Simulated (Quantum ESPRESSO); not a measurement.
Field gradients of In2O3 from PBE PAW (JTH datasets; density from pw.x of a modified build of Quantum ESPRESSO, gradients reconstructed from it by a script), 22.5 Ha, k-mesh 5×5×5 through Γ:

```yaml
crystal:
  lattice:
    - [2.75811, 1.59239, 4.86369]
    - [-2.75811, 1.59239, 4.86369]
    - [0.00000, -3.18479, 4.86369]
  atoms:
    - { symbol: In, position: [0.64288, 0.64288, 0.64288] }
    - { symbol: In, position: [0.35712, 0.35712, 0.35712] }
    - { symbol: In, position: [0.85712, 0.85712, 0.85712] }
    - { symbol: In, position: [0.14288, 0.14288, 0.14288] }
    - { symbol: O, position: [0.04649, 0.75000, 0.45351] }
    - { symbol: O, position: [0.95350, 0.25000, 0.54649] }
    - { symbol: O, position: [0.45351, 0.04649, 0.75000] }
    - { symbol: O, position: [0.54649, 0.95350, 0.25000] }
    - { symbol: O, position: [0.75000, 0.45350, 0.04650] }
    - { symbol: O, position: [0.25000, 0.54649, 0.95351] }
```
The cell comes from the Materials Project (a computed structure). It is In2O3 in R-3c; whether this form has been observed was not checked. Stability against distortions was not tested.

Vzz is the sum of three terms, each taken along its main axis: the smooth valence density, the ions (nucleus and frozen core) with the augmentation charges of all other spheres, and the all-electron minus smooth density in the atom's own sphere. The split hangs on the datasets.  Cores are frozen. Against all-electron runs on small test molecules, this scheme's |Vzz| missed by −17 % on In, −2 to +6 % on O. Spin–orbit coupling is left out, a limit on In.

| site | smooth valence density | ions and other spheres | own sphere | Vzz (a.u.) |
|---|---|---|---|---|
| In (atoms 1, 2, 3, 4) | 0.035 | -0.034 | ? | ? |
| O (atoms 5, 6, 7, 8, 9, 10) | 0.114 | -0.231 | ? | ? |

What belongs in the gaps?


- In (atoms 1, 2, 3, 4), own sphere: 0.410
- In (atoms 1, 2, 3, 4), Vzz (a.u.): 0.411
- O (atoms 5, 6, 7, 8, 9, 10), own sphere: -0.354
- O (atoms 5, 6, 7, 8, 9, 10), Vzz (a.u.): -0.471
